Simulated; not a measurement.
Input file for the program:

Input:
```yaml
crystal:
  lattice:
    - [-3.6695212107, 3.6695212107, 2.848509276]
    - [3.6695212107, -3.6695212107, 2.848509276]
    - [3.6695212107, 3.6695212107, -2.848509276]
  atoms:
    - { symbol: Tl, position: [0.6541972456, 0.1541972456, 0.8083944911] }
    - { symbol: Tl, position: [0.3458027544, 0.8458027544, 0.1916055089] }
    - { symbol: Tl, position: [0.1541972456, 0.3458027544, 0.5] }
    - { symbol: Tl, position: [0.8458027544, 0.6541972456, 0.5] }
    - { symbol: Au, position: [0.25, 0.25, 0.0] }
    - { symbol: Au, position: [0.75, 0.75, 0.0] }
kpoints:
  mp_grid: { grid: [9, 9, 9] }
  band_path:
    path:
      - [[0.0, 0.0, 0.0], [0.0, 0.0, 0.5], [-0.5, 0.5, 0.5], [0.0, 0.0, 0.0], [0.4006456099, 0.4006456099, -0.4006456099]]  # Γ-X-M-Γ-Z
      - [[-0.4006456099, 0.5993543901, 0.4006456099], [-0.5, 0.5, 0.5]]  # Z_0-M
      - [[0.0, 0.0, 0.5], [0.25, 0.25, 0.25], [0.0, 0.5, 0.0], [0.0, 0.0, 0.0]]  # X-P-N-Γ
    npoints: 14
hamiltonian:
  xc: r2scan
  pseudopotentials: { kind: paw }
scf:
  n_extra_bands: 12
  convergence: { dr2_threshold: 0.0000000001 }
  occupations: { method: gaussian, width: 0.1 }
checkpoint: { write: metal.run }
output:
  forces: true
  stress: true
  eigenvalues: true
  cutoff_correction: 700 eV
  dos:
    e_range: [-15.0, 12.0]
    de: 0.05
    nscf_kmesh: { grid: [14, 14, 14] }
    projected: { site_lists: { cell: [Au, Tl] } }
```

Output (shortened):

```
Pseudopotential: Tl, paw, valence charge 13
Pseudopotential: Au, paw, valence charge 19
Functional definition: r2SCAN
Crystal: 6 atoms, lattice volume = 153.425 Å³
Basis set: ecut = 500 eV, 3903 PW (Γ), exchange–correlation on 180×180×180 points (64 copies of the dense FFT grid, shifted against one another)
Bands: 57, of which v1, the nominal top of the filled ones, is band 45 counted from 1 (44 counted from 0)
Symmetry: 16 space group operations
Space group: I4/mcm (ITA 140), of the structure as read, at distance tolerance 5.4e-5 Å
k-points: 75 of 729
SCF iter   1: F=—  HF=-72161.634316 eV  |F-HF|=—  |Δ(HF+E_count)|=         —  Δρ=1.17e-2  dr2=2.78e-1  dr2_τ=4.89e-2  ethr=1.77e-3  ⟨swp⟩=6.3  Hψ=16082  notcnv=0  defer=81
preconditioner: auto → Kerker (q_TF=auto, 2.496 Å⁻¹)
SCF iter   2: F=—  HF=-72161.589225 eV  |F-HF|=—  |Δ(HF+E_count)|=   4.51e-2  Δρ=4.24e-3  dr2=4.10e-2  dr2_τ=5.42e-3  ethr=3.09e-4  ⟨swp⟩=2.0  Hψ=6521  notcnv=0  defer=346
SCF iter   3: F=—  HF=-72161.584305 eV  |F-HF|=—  |Δ(HF+E_count)|=   4.92e-3  Δρ=1.42e-3  dr2=5.09e-3  dr2_τ=1.57e-4  ethr=4.56e-5  ⟨swp⟩=2.7  Hψ=6747  notcnv=0  defer=346
SCF iter   4: F=—  HF=-72161.584645 eV  |F-HF|=—  |Δ(HF+E_count)|=   3.39e-4  Δρ=5.12e-4  dr2=4.33e-4  dr2_τ=2.18e-5  ethr=5.66e-6  ⟨swp⟩=2.0  Hψ=7260  notcnv=0  defer=346
SCF iter   5: F=—  HF=-72161.584709 eV  |F-HF|=—  |Δ(HF+E_count)|=   6.46e-5  Δρ=1.28e-4  dr2=5.66e-5  dr2_τ=2.34e-6  ethr=4.81e-7  ⟨swp⟩=2.0  Hψ=6808  notcnv=0  defer=346
SCF iter   6: F=—  HF=-72161.584718 eV  |F-HF|=—  |Δ(HF+E_count)|=   9.22e-6  Δρ=4.69e-5  dr2=2.99e-6  dr2_τ=2.45e-7  ethr=6.28e-8  ⟨swp⟩=2.0  Hψ=4994  notcnv=0  defer=346
SCF iter   7: F=—  HF=-72161.584681 eV  |F-HF|=—  |Δ(HF+E_count)|=   3.73e-5  Δρ=2.11e-5  dr2=8.52e-7  dr2_τ=5.32e-8  ethr=3.32e-9  ⟨swp⟩=2.0  Hψ=6663  notcnv=0  defer=346
SCF iter   8: F=—  HF=-72161.584681 eV  |F-HF|=—  |Δ(HF+E_count)|=   1.18e-7  Δρ=3.63e-6  dr2=3.60e-8  dr2_τ=1.25e-9  ethr=9.47e-10  ⟨swp⟩=2.0  Hψ=6558  notcnv=0  defer=346
SCF iter  11: F=-72161.584681 eV  HF=-72161.584681 eV  |F-HF|=5.82e-11  |Δ(HF+E_count)|=  1.46e-10  Δρ=8.98e-8  dr2=1.87e-11  dr2_τ=1.63e-12  ethr=1.00e-12  ⟨swp⟩=10.3  Hψ=19996  notcnv=0
SCF 1 converged in 11 iterations: F = -72161.584681 eV  dr2 = 1.87e-11
NSCF: frozen V_eff on 115 k-points
NSCF: frozen V_eff on 244 k-points
SCF converged after 11 iterations
Free energy (F): -72161.584681 eV
Harris-Foulkes:  -72161.584681 eV  (|F-HF|=5.82e-11)
Internal energy: -72161.572249 eV  (E = F + TS)
E sigma→0 (E₀):  -72161.578465 eV
Entropy (-TS):   -0.012432 eV (-2.072 meV/atom)
Estimated correction to a cutoff of 700 eV: -0.003919 eV
Fermi energy:    12.120310 eV
--- Per-component energies (eV) ---
  E_band       = -670.122302
  E_kinetic    = 2550.976479
  E_local      = -8739.013510  (includes V_loc(G=0)·N_el)
  E_nonlocal   = 1419.276051
  E_hartree    = 3560.357437
  E_xc         = -1310.444624
  E_vxc        = -1240.609811  (∫ρ·V_xc dr)
  E_paw        = -60230.913815  (= ΣΔE_a)
  E_vpaw       = -1871.955834  (= ΣTr[D̂ρ^β])
  E_aug_tail   = 0.001440  (compensation charges beyond the density's cutoff)
  E_vtau       = 90.488275  (kinetic-family band-sum trace: ∫τ·v_τ [+ j·A + Jᵃ·Aᵃ] dr)
  E_ewald      = -9415.618105
  E_core_change = 3.806396  (= ΣΔE_core)
  E_smearing   = -0.012432  (= −TS)
  E_closure    =  0.000000  (closes the sum)
  Σ components = -72161.584681   (vs F -72161.584681, Δ=0.00e0)
  [band-id]    e_kinetic+e_local+e_nonlocal+2·e_hartree+e_vxc+e_vpaw+e_augmentation_tail+e_vtau = -670.122036   (vs E_band -670.122302, Δ=2.66e-4)
--- Forces (eV/Å), atoms counted from 1 ---
  atom   1  Tl     0.00016176     0.00016176     0.00000000
  atom   2  Tl    -0.00016176    -0.00016176     0.00000000
  atom   3  Tl    -0.00016176     0.00016176     0.00000000
  atom   4  Tl     0.00016176    -0.00016176     0.00000000
  atom   5  Au     0.00000000     0.00000000     0.00000000
  atom   6  Au     0.00000000     0.00000000     0.00000000
  max |Σ_I F_I| component: 2.08e-17 eV/Å
--- Stress (GPa, compression-positive) ---
       -0.002744       0.000000       0.000000
        0.000000      -0.002744       0.000000
        0.000000       0.000000      -0.004208
  P = ⅓ Tr σ = -0.0032 GPa (-0.032 kbar)
--- Band table (eV; the first three rows and the last of 75) ---
  k-point 0: bands = ["-95.5256", "-95.5201", "-46.4668", "-46.3798", "-46.3798", "-46.3670", "-46.3670", "-46.3212", "-0.1452", "-0.0982", "-0.0411", "-0.0411", "-0.0117", "-0.0018", "0.0740", "0.0740", "0.0747", "0.1157", "0.2200", "0.2200", "0.2356", …
  k-point 1: bands = ["-95.5256", "-95.5201", "-46.4668", "-46.3798", "-46.3797", "-46.3670", "-46.3670", "-46.3212", "-0.1346", "-0.1306", "-0.0386", "-0.0376", "-0.0326", "0.0104", "0.0704", "0.0799", "0.1054", "0.1071", "0.2017", "0.2195", "0.2231", …
  k-point 2: bands = ["-95.5256", "-95.5201", "-46.4669", "-46.3798", "-46.3797", "-46.3670", "-46.3670", "-46.3212", "-0.1702", "-0.1046", "-0.0909", "-0.0366", "-0.0131", "0.0005", "0.0611", "0.0992", "0.1149", "0.1393", "0.1662", "0.1972", "0.2336", …
  k-point 74: bands = ["-95.5256", "-95.5201", "-46.4669", "-46.3798", "-46.3798", "-46.3670", "-46.3670", "-46.3213", "-0.2148", "-0.1743", "-0.1722", "0.0095", "0.0401", "0.0417", "0.0447", "0.0542", "0.0919", "0.1256", "0.1309", "0.1893", "0.1984", …
```

Cost: about 3 core-minutes (a rough figure) on shared cores.

The workflow started from a Materials Project entry (that database holds measured and hypothetical structures alike); the Crystallography Open Database files this formula in space group No. 140, but the cells were not matched. Its standing as an ambient phase is unchecked. Symmetry was held in the r²SCAN relaxation; its stability against distortions is not shown here. Scalar-relativistic: spin–orbit coupling is off unless named, which matters more the heavier the elements.

Potentials: the later of the program's two PAW sets.

The program is a plane-wave DFT code.
